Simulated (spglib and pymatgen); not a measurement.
## Te2Ru: a form to analyse

```
Te2Ru
1.0
    5.33088     0.00000     0.00000
    0.00000     6.43748     0.00000
    0.00000     0.00000     4.04136
Te Ru
4 2
Direct
  0.21981   0.36691   0.00000
  0.78019   0.63309   0.00000
  0.71981   0.13309   0.50000
  0.28019   0.86691   0.50000
  0.00000   0.00000   0.00000
  0.50000   0.50000   0.50000
```

### Question
Compute the reciprocal basis b1, b2, b3 (a_i·b_j = 2π δ_ij).

### Answer
rows in 1/Å:
```
1.1786  0.0000  0.0000
0.0000  0.9760  0.0000
0.0000  0.0000  1.5547
```

Zone volume 1.789 Å⁻³.

### Question
Reduce the Γ-centred 6×5×8 Monkhorst–Pack mesh by symmetry and time reversal: how many points are left?

### Answer
60 of 240.

Coordinates from mp-267 of the Materials Project (computed, not measured). Analysis: spglib and pymatgen, 0.01 Å.
